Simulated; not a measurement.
Clean, relaxed (001) surface of Al$_{3}$Ru$_{2}$, space group I4/mmm (No. 139) (top face towards +c; atoms held fixed, by place in the list: 1, 2, 3, 4, 5):

```xyz
10
Lattice="3.1016 0.0000 0.0000 0.0000 3.1016 0.0000 0.0000 0.0000 29.7482" Properties=species:S:1:pos:R:3 pbc="T T T"
Al    1.5508    1.5508    8.5000
Ru    0.0000    0.0000    9.7623
Al    1.5508    1.5508   11.2842
Ru    0.0000    0.0000   12.8061
Al    1.5508    1.5508   14.0685
Al    0.0000    0.0000   15.6446
Ru    1.5508    1.5508   16.9266
Al    0.0000    0.0000   18.4225
Ru    1.5508    1.5508   19.9849
Al    0.0000    0.0000   21.1753
```

Computed with an electronic-structure code, DFT PBE, scalar-relativistic, plane waves, PAW. Cutoff 420 eV; k points 9×9×1 on the computed 10-atom cell (Γ-centred); Gaussian smearing, width 0.10 eV; no spin polarisation. A dipole correction removes the field between periodic images along c.

The adsorption energy is E(slab + adsorbate) − E(slab) − E(free adsorbate, spin-polarised where open-shell). Heights count from the highest slab atom after relaxation. Δp counts per cell along +c. With the adsorbate the cell is lengthened along c to keep the vacuum.

An adsorbate (one adsorbate per 9.6 Å²) relaxed from the bridge (Al-Al) at (0.00, 0.50) site binds with -5.11 eV, its anchoring atom 1.20 Å over the highest slab atom; the slab's dipole changes by -0.110 e·Å and the work function by +2.22 eV.

Q: Which adsorbate is it? It is a single non-metal or semimetal atom.

A: F (atom). The answer isn't unique; the calculation gave this one.

Each end is the local minimum or symmetric point that its start leads to.

For at least one of the starts the bottom face's work function also shifts by over 0.1 eV: the slab is too thin to screen the adsorbate, so the work functions aren't converged with thickness.

Spin polarisation was left out, and a magnetic state may lie lower.

Wall time of the runs, where recorded: PBE cell relaxation (5 atoms), 54 s on 2 threads; PBE relaxation (4 runs, 10 to 11 atoms), 35 s to 2.6 min each on one thread; PBE single point, 8 min on one thread. They ran on various AMD EPYC and Intel Xeon processors (where recorded). Each time covers all that its run computed. Some hosts were shared, so the times are rough. The program was a development build.
